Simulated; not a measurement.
Values for one crystal, relaxed and computed with plane-wave PAW PBE; other levels are named.

Volume per atom: 8.34 Å³
Electronic character: metallic (no gap)
Density of states at the Fermi level: 0.19 states/eV per atom (mean over ±0.08 eV)
Pressure derivative B′: 4.5
Bulk modulus (Birch–Murnaghan fit): 244 GPa
Formation energy from the elements (no fitted shifts): 0.53 eV/atom

Problem. Which of these materials gives this?
A) GeMo, rock salt
B) CdO, rock salt
C) Co2Si, P4/nmm (Co on 2a, Co on 2c, Si on 2c)
D) SiC, rock salt

Solution. D, SiC, rock salt

Space group Fm-3m (rock salt). This is a known high-pressure phase of the composition, computed here at zero pressure and temperature. The PBE relaxation kept the symmetry of its start; whether a distortion lowers the energy is not shown. Its formation energy is positive at this level, so the cell may be metastable or incomplete. The references are the lowest solids computed at this level, not always the standard phases.

Potentials: the later of the program's two PAW sets.
